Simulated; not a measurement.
Q: ZrGeTe in space group P4/nmm (No. 129; Ge on 2a, Te on 2c, Zr on 2c) is relaxed with DFT-PBEsol with PAW potentials. What lattice parameters of the conventional cell result?

A: a = 3.845 Å, c = 8.547 Å.

Q: Give the free coordinates with the occupied sites.

A: In one choice of origin and axes:

```json
[
 {"atom": "Ge", "site": "2a", "symmetry": "-4m2", "x": "0.0000", "y": "0.0000", "z": "0.0000"},
 {"atom": "Te", "site": "2c", "symmetry": "4mm", "x": "0.5000", "y": "0.0000", "z": "0.3799"},
 {"atom": "Zr", "site": "2c", "symmetry": "4mm", "x": "0.0000", "y": "0.5000", "z": "0.2482"}
]
```

Q: Is it a metal or does it have a gap at this level?

A: No gap at this level.

The workflow started from an entry of the Crystallography Open Database (COD). Its standing as an ambient phase is unchecked. The cell was relaxed with PBEsol under the symmetry of its start; whether a distortion lowers the energy is not shown. No spin polarisation was allowed. Scalar-relativistic: spin–orbit coupling is off unless named, which matters more the heavier the elements.

Potentials: the later of the program's two PAW sets.
